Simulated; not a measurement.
A starting guess for Hf$_{3}$N$_{4}$:

```
CELL_PARAMETERS angstrom
     -3.35050     3.35050     3.35050
      3.35050    -3.35050     3.35050
      3.35050     3.35050    -3.35050
ATOMIC_POSITIONS crystal
  Hf 0.25000 0.62500 0.37500
  Hf 0.37500 0.25000 0.62500
  Hf 0.75000 0.87500 0.12500
  Hf 0.12500 0.75000 0.87500
  Hf 0.62500 0.37500 0.25000
  Hf 0.87500 0.12500 0.75000
  N  0.12600 0.12600 0.12600
  N  0.87400 0.50000 0.00000
  N  0.50000 0.00000 0.37400
  N  0.00000 0.87400 0.50000
  N  0.37400 0.50000 0.00000
  N  0.62600 0.62600 0.62600
  N  0.00000 0.37400 0.50000
  N  0.50000 0.00000 0.87400
```

**Question.** What pressure and largest force component does the unnamed program at the LDA level (PAW) find here?

**Answer.** -8.8 GPa and 0.11 eV/Å.

**Question.** Cell and atoms are relaxed under the start's symmetry. What changes?

**Answer.** The volume shrinks by 4.6 % and the energy changes by -20 meV/atom; space group I-43d. Structure at the end of this first relaxation, on a coarse k-mesh:
```
CELL_PARAMETERS angstrom
     -3.29828     3.29828     3.29828
      3.29828    -3.29828     3.29828
      3.29828     3.29828    -3.29828
ATOMIC_POSITIONS crystal
  Hf 0.25000 0.62500 0.37500
  Hf 0.37500 0.25000 0.62500
  Hf 0.75000 0.87500 0.12500
  Hf 0.12500 0.75000 0.87500
  Hf 0.62500 0.37500 0.25000
  Hf 0.87500 0.12500 0.75000
  N  0.14127 0.14127 0.14127
  N  0.85873 0.50000 0.00000
  N  0.50000 0.00000 0.35873
  N  0.00000 0.85873 0.50000
  N  0.35873 0.50000 0.00000
  N  0.64127 0.64127 0.64127
  N  0.00000 0.35873 0.50000
  N  0.50000 0.00000 0.85873
```

The cell was relaxed with LDA under the symmetry of its start. No spin polarisation was allowed. Spin–orbit coupling is left out wherever it is not named.

Potentials: the later of the program's two PAW sets.
